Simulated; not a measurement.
According to PBE in a plane-wave PAW code, Au₂S in the cubic phase (Pn-3m; S on 2a, Au on 4b) relaxes to a = 5.328 Å. S has 4 nearest neighbours from 2.31 Å (tetrahedral); Au has 2 nearest neighbours from 2.31 Å (linear). Its formation energy from the elements is -0.095 eV/atom, with no fitted shifts.

The Kohn–Sham gap is 1.97 eV (direct). The valence maximum lies at Γ and the conduction minimum at Γ. The electron mass is 0.46 mₑ (isotropic).

An equation-of-state fit gives a bulk modulus of 68.4 GPa.

The workflow started from an entry of the Crystallography Open Database (COD). Whether it is the stable phase at ambient conditions was not checked. The cell was relaxed with PBE under the symmetry of its start; whether a distortion lowers the energy is not shown. The volume moved by 20 % from the start of the relaxation. The references are the lowest solids computed at this level, not always the standard phases. Scalar-relativistic: spin–orbit coupling is off unless named, which matters more the heavier the elements.

Potentials: the later of the program's two PAW sets.
